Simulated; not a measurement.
## The Ba–Na system

These are results of DFT PBE, scalar-relativistic, plane waves, PAW, not measurements. All cells share a 420 eV cutoff and Γ-centred k meshes spaced at most about 0.3 Å⁻¹ (about 0.25 or finer for metals, 2π included). No spin polarisation.

The zero of energy is the elements' standard structures at the same level; no fitted shifts are applied.

All energies are static (0 K, no zero-point motion). The k mesh leaves some 4 meV/atom of noise in the energy of each metallic cell.

Database cells and invented structures were relaxed alike (other known phases may be missing); the table has the lowest at each composition. Materials Project cells can be hypothetical. The lowest database cells of Ba (-0.001) and Na (-0.001) lie slightly below the reference, and the hull starts from those values.

```csv
phase,lowest structure,reached from,V (Å³/atom),ΔE_f (eV/atom),above hull (eV/atom),gap on mesh (eV)
Ba3Na,P6_3/mmc (No. 194),Ni3Sn (D0_19) type (P6_3/mmc),58.4,0.050,0.063,0.00
Ba2Na,I4_1/amd (No. 141),anatase type (I4_1/amd),58.0,0.165,0.182,0.00
BaNa,Fd-3m (No. 227),a Materials Project cell (its symmetry changed),50.5,-0.025,0.000,0.00
Ba2Na3,Pm-3m (No. 221),random cell,60.4,0.426,0.450,0.00
BaNa2,P6_3/mmc (No. 194),a cell as deposited in COD,45.6,-0.023,0.000,0.00
BaNa3,Pm-3m (No. 221),Cu3Au (L1_2) type (Pm-3m),46.4,0.053,0.071,0.00
```

On the hull of the phases computed: BaNa, BaNa2. The deepest is BaNa at -0.025 eV/atom. Within 10 meV/atom of the hull, too near to call: BaNa, BaNa2.

Ba3Na in this cell would release 63 meV/atom by parting into 50.0 % Ba + 50.0 % BaNa (shares of atoms). BaNa3 in this cell would release 71 meV/atom by parting into 25.0 % Na + 75.0 % BaNa2 (shares of atoms). Ba2Na in this cell would release 182 meV/atom by parting into 33.3 % Ba + 66.7 % BaNa (shares of atoms). Some structure types and database cells were kept out of the candidates from the start, so a known form may be missing.
